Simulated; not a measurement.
# Mg2MnIn3S8: field gradients at two levels of theory

Cell: a computed structure from the Materials Project (it need not be an observed phase), atoms as given.

Space group R-3m:H (No. 166); a = 7.6448, c = 18.4332 Å, γ = 120.00°.

```
site  Wyckoff  site symmetry       x       y       z
  Mg       6c             3m  0.0000  0.0000  0.8762
  Mn       3b            -3m  0.0000  0.0000  0.5000
  In       9e           .2/m  0.6667  0.8333  0.3333
  S7      18h             .m  0.6961  0.8480  0.5805
  S9       6c             3m  0.0000  0.0000  0.2574
```

One atom of each set is listed; the run and its k-mesh use a cell of 14 atoms with edges of 7.57, 7.57, 7.57 Å.

First run. Computed with an electronic-structure code: DFT, PBE, plane waves and PAW, scalar-relativistic, collinear spin, 420 eV cutoff, Γ-centred 6×6×6 k-points, Fermi–Dirac smearing 0.05 eV. Start moments as typed (μB): 4 on each Mn, none on the rest.

| site | V_zz (10²¹ V/m²) | η | m (μB) |
| --- | --- | --- | --- |
| Mg | 0.16 | 0.00 | 0.01 |
| Mn | 0.26 | 0.00 | 3.65 |
| In | -1.90 | 0.97 | 0.01 |
| S7 | 1.90 | 0.18 | -0.02 |
| S9 | -0.89 | 0.00 | 0.03 |

Second run. The same atoms and settings, except that a Hubbard term is added (U = 3.9 eV on Mn d).

**Question.** Given the first result, estimate the second.

**Answer.** 

```json
{"site": "Mg", "V_zz": "0.17", "η": "0.00", "change of V_zz": "+0.01", "m (μB)": "0.00"}
{"site": "Mn", "V_zz": "0.084", "η": "0.00", "change of V_zz": "-0.17", "m (μB)": "4.11"}
{"site": "In", "V_zz": "2.12", "η": "0.88", "change of V_zz": "–", "m (μB)": "0.01"}
{"site": "S7", "V_zz": "2.13", "η": "0.26", "change of V_zz": "+0.23", "m (μB)": "-0.07"}
{"site": "S9", "V_zz": "-0.83", "η": "0.00", "change of V_zz": "+0.06", "m (μB)": "0.01"}
```

The largest change of V_zz along a kept axis is on S7, from 1.90 to 2.13. On In the largest principal value lies along another axis in the second run, so the two V_zz can't be compared directly. The absolute magnetisation of the cell goes from 4.4 to 5.1 μB.

The run finds no gap above 0.1 eV (a metal, or nearly one), so the gradients can move by 10 % or more with the k-mesh. Without spin–orbit coupling (the program notes it for In) the gradients can shift by some per cent, and by up to a factor of two, as the program warns. All moments are parallel here, as the start or the cell imposes; many such compounds order antiparallel, where fields and spin densities carried over to other atoms largely cancel. The magnetic order is the one that the run reached from its start moments, not necessarily the measured one.
For the first run: Semilocal functionals can leave a metal where correlation in the d or f shell opens a gap in the real compound, and that would change the values at and beside Mn.
For the second run: The largest force is 0.5 eV/Å, so the atoms aren't at the calculated equilibrium and relaxing them would move these values. Semilocal functionals make gaps too small and can close them, so the real compound need not be a metal.

Cost: of two timed runs behind this (inputs of 14 atoms), the shorter took 4 min of wall time and the longer 4.1 min, on one thread of Arm Neoverse V2. Launch command: `dft run input.yaml --threads 1 --pin off --max-ram 3072MiB --backend cpu --events-out ev --progress --plain --runs-dir out`. The hosts were shared, so the times are rough. The program was a development build.
